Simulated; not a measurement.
## Fields on a plane of ZrN (rock salt)

```
CELL_PARAMETERS angstrom
      0.00000     2.29309     2.29309
      2.29309     0.00000     2.29309
      2.29309     2.29309     0.00000
ATOMIC_POSITIONS crystal
  N  0.00000 0.00000 0.00000
  Zr 0.50000 0.50000 0.50000
```

The slice is a {110} plane (indices of the conventional cell) through the point (0.000, 0.000, 0.000) (fractional), spanned by u = [100] and v = [1 -1 -1] in vectors of this cell: u (3.24 Å) and v (4.59 Å, at 90° to u). It covers one period; positions are fractions (u, v).

Atoms on it: N at (0.00, 0.00); Zr at (0.00, 0.50).

These are r2SCAN (plane waves to 500 eV, PAW, scalar-relativistic) values and carry that method's errors. k mesh 17×17×17. Near the nuclei the fields are pseudised (PAW); where an atom keeps semicore shells as valence, they peak there. ZrN is run without spin polarisation. ZrN was relaxed with its symmetry unable to fall.

```
|9999998877664433221111000011112233446677889999|
|9999998877554433221111000011112233445577889999|
|8888887766554433221100000000112233445566778888|
|7777776655443322111100000000111122334455667777|
|6666555544332222110000000000001122223344555566|
|5544444433222211110000000000001111222233444444|
|4433333322221111000000000000000011112222333333|
|3333333322111100000000000000000000111122333333|
|4444443322221100000000000000000000112222334444|
|6666555544332211000000000000000011223344555566|
|8877776655442211110000000000001111334455667777|
|9999888877554422110000000000001122445577888899|
|9999999988665533221100000000112233556688999999|
|9999999988775544221111000011112244557788999999|
|9999999999886644221111000011112244668899999999|
|8899999999886644221111000011112244668899999999|
|9999999999886644221111000011112244668899999999|
|9999999988775544221111000011112244557788999999|
|9999999988665533221100000000112233556688999999|
|9999888877554422110000000000001122445577888899|
|8877776655443311110000000000001111224455667777|
|6666555544332211000000000000000011223344555566|
|4444443322221100000000000000000000112222334444|
|3333333322111100000000000000000000111122333333|
|4433333322221111000000000000000011112222333333|
|5544444433222211110000000000001111222233444444|
|6666555544332222110000000000001122223344555566|
|7777776655443322111100000000111122334455667777|
|8888887766554433221100000000112233445566778888|
|9999998877554433221111000011112233445577889999|
|9999998877664433221111000011112233446677889999|
|9999998877665533221111000011112233556677889999|
```
Scale: ten equal steps from -0.94 (start of '0') to 0.62 (end of '9'), in the order '0123456789'. Values: log₁₀ of the valence density in e/Å³. The map has 23 points along u (two characters each, u = 0 at the left) and 32 along v (v = 0 in the bottom row). The scale is logarithmic, as a density can span decades between atoms and voids.

```
|xxxx@@@#+:.  .:+#@@@xxx|
|xxx@@@%#=:.  .:=#%@@@xx|
|xx@@@@%*=:.  .:=*%@@@@x|
|@@@@@%#+-:.  .:-+#%@@@@|
|@@@@%#*=-:.  .:-=*#%@@@|
|###**+=-:......:-=+**##|
|----:::..........:::---|
|         ......        |
|...        ..        ..|
|++=-:.     ..     .:-=+|
|@%%#+-.          .-+#%%|
|@@@@%*-          -*%@@@|
|xx@@@%+.        .+%@@@x|
|xxx@@@*:        :*@@@xx|
|xxxx@@#-        -#@@xxx|
|xxxx@@#-        -#@@xxx|
|xxxx@@#-        -#@@xxx|
|xxx@@@*:        :*@@@xx|
|xx@@@%+.        .+%@@@x|
|@@@@%*-          -*%@@@|
|@%%#+-.          .-+#%%|
|++=-:.     ..     .:-=+|
|...        ..        ..|
|         ......        |
|----:::..........:::---|
|###**+=-:......:-=+**##|
|@@@@%#*=-:.  .:-=*#%@@@|
|@@@@@%#+-:.  .:-+#%@@@@|
|xx@@@@%*=:.  .:=*%@@@@x|
|xxx@@@%#=:.  .:=#%@@@xx|
|xxxx@@@#+:.  .:+#@@@xxx|
|xxxx@@@#+:.  .:+#@@@xxx|
```
Scale: ten equal steps from 0.09 (start of ' ') to 0.82 (end of '@'), in the order ' .:-=+*#%@'. Values: electron localisation function (ELF). The map has 23 points along u (one character each, u = 0 at the left) and 32 along v (v = 0 in the bottom row). Points within 0.5 Å of a nucleus are blanked (x), as the pseudised field means little there.

| Property | Value |
|---|---|
| Density on the N–Zr line (2.29 Å) at its density minimum, 1.1 Å from N | 0.45 e/Å³ |
| ELF at that point | 0.2 |
